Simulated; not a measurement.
Simulated powder pattern, Cu Kα, λ = 1.54184 Å (kinematic, ideal powder, no thermal factors, no anomalous dispersion; the 30 strongest lines at most, above 1 %, up to 2θ = 90°):

```json
[
 {"2θ (°)": "23.98", "d (Å)": "3.712", "I/Imax (%)": "65"},
 {"2θ (°)": "27.75", "d (Å)": "3.214", "I/Imax (%)": "100"},
 {"2θ (°)": "39.66", "d (Å)": "2.273", "I/Imax (%)": "75"},
 {"2θ (°)": "46.87", "d (Å)": "1.938", "I/Imax (%)": "34"},
 {"2θ (°)": "49.09", "d (Å)": "1.856", "I/Imax (%)": "26"},
 {"2θ (°)": "57.33", "d (Å)": "1.607", "I/Imax (%)": "12"},
 {"2θ (°)": "63.03", "d (Å)": "1.475", "I/Imax (%)": "14"},
 {"2θ (°)": "64.87", "d (Å)": "1.437", "I/Imax (%)": "34"},
 {"2θ (°)": "71.96", "d (Å)": "1.312", "I/Imax (%)": "25"},
 {"2θ (°)": "77.09", "d (Å)": "1.237", "I/Imax (%)": "11"},
 {"2θ (°)": "85.43", "d (Å)": "1.136", "I/Imax (%)": "8.2"}
]
```

The pattern belongs to a structure relaxed with DFT-PBE with PAW potentials.

Q: Which compound is it?
(A) BaS, rock salt
(B) HfS2, anatase
(C) TaS2, CdI2 type
(D) ZnS, wurtzite

A: A, BaS, rock salt

Q: Give the lattice parameters.

A: a = 6.429 Å.

Space group Fm-3m (rock salt). The PBE relaxation kept the symmetry of its start. Spin–orbit coupling is left out wherever it is not named.

Potentials: the later of the program's two PAW sets.
